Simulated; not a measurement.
Here is the system:

CoPdO2:
Space group R-3m, hexagonal axes (No. 166); a = 2.8257 Å, b = 2.8257 Å, c = 17.7544 Å, α = 90.00°, β = 90.00°, γ = 120.00°

```csv
atom,site,symmetry,x,y,z
Pd,3a,-3m,0.0000,0.0000,0.0000
Co,3b,-3m,0.0000,0.0000,0.5000
O,6c,3m,0.0000,0.0000,0.1126
```
(The calculation used a cell of 4 atoms; values per cell refer to that cell.)

This is the r²SCAN-relaxed structure.

Problem. All from r²SCAN (plane waves, PAW), unless another level is named. Estimate the electronic character.

Solution. metallic (no gap).

Problem. Predict the formation energy from the elements (no fitted shifts).

Solution. -1.05 eV/atom.

Problem. What about the density of states at the Fermi level?

Solution. 0.13 states/eV per atom (mean over ±0.08 eV).

The r²SCAN relaxation kept the symmetry of its start. The workflow began spin-polarised and lost its moments. No Hubbard U is applied. The compound may be a true metal, but semilocal functionals without U, or a wrong spin order, can also close a gap. The references are the lowest solids computed at this level, not always the standard phases (solids in place of the gases). Spin–orbit coupling is left out wherever it is not named.

Potentials: the later of the program's two PAW sets.
